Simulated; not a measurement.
SiO₂ (space group C222_1)

```yaml
crystal:
  lattice:
    - [2.45001, -4.40186, 0.00000]
    - [2.45001, 4.40186, 0.00000]
    - [0.00000, 0.00000, 8.13735]
  atoms:
    - { symbol: Si, position: [0.43271, 0.76033, 0.06279] }
    - { symbol: Si, position: [0.56729, 0.23967, 0.56279] }
    - { symbol: Si, position: [0.76033, 0.43271, 0.93721] }
    - { symbol: Si, position: [0.23967, 0.56729, 0.43721] }
    - { symbol: O, position: [0.12862, 0.56763, 0.94828] }
    - { symbol: O, position: [0.87138, 0.43237, 0.44828] }
    - { symbol: O, position: [0.56763, 0.12862, 0.05172] }
    - { symbol: O, position: [0.43237, 0.87138, 0.55172] }
    - { symbol: O, position: [0.65411, 0.34589, 0.75000] }
    - { symbol: O, position: [0.34589, 0.65411, 0.25000] }
    - { symbol: O, position: [0.30286, 0.30286, 0.50000] }
    - { symbol: O, position: [0.69714, 0.69714, 0.00000] }
```

A phonon eigenvector at Γ is frozen into this cell: atom i moves by Q times the vector below, so Q is the largest atomic displacement, in Å. The cell is held.

```
atom       x       y       z
----  ------  ------  ------
Si1    0.069  -0.376   0.013
Si2    0.069  -0.376  -0.013
Si3   -0.069  -0.376   0.013
Si4   -0.069  -0.376  -0.013
O5    -0.475   0.225  -0.200
O6    -0.475   0.225   0.200
O7     0.475   0.225  -0.200
O8     0.475   0.225   0.200
O9     0.000  -0.063   0.000
O10    0.000  -0.063   0.000
O11    0.000   0.933  -0.359
O12    0.000   0.933   0.359
```

These are LDA (plane waves to 420 eV, PAW, scalar-relativistic) values and carry that method's errors. k mesh 6×6×4 (Γ-centred), Fermi-Dirac smearing 0.05 eV. Left out: 4 of 13 points, with atoms too close for the PAW data. SiO2 was relaxed with its symmetry unable to fall. This is one of several known forms of SiO2; the measured ambient cells at hand have space group No. 92 or 136 or 152 or 180.

At one point of the scan the forces (eV/Å) are:

```csv
atom,Fx,Fy,Fz
Si1,0.390,-5.112,1.709
Si2,2.789,-9.626,1.800
Si3,-2.789,-9.626,-1.800
Si4,-0.390,-5.112,-1.709
O5,-4.699,1.833,-2.568
O6,-4.953,2.729,1.482
O7,4.953,2.729,-1.482
O8,4.699,1.833,2.568
O9,0.000,-0.583,0.000
O10,0.000,-0.604,0.000
O11,-2.216,10.770,-4.169
O12,2.216,10.770,4.169
```

**Question.** Which point is it?
A. Q = -0.093 Å
B. Q = -0.140 Å
C. Q = -0.047 Å
D. Q = -0.187 Å

**Answer.** B, Q = -0.140 Å

(A displaced cell: forces are minus the slopes of the energy, force constants its curvatures, and phonons follow from these.)
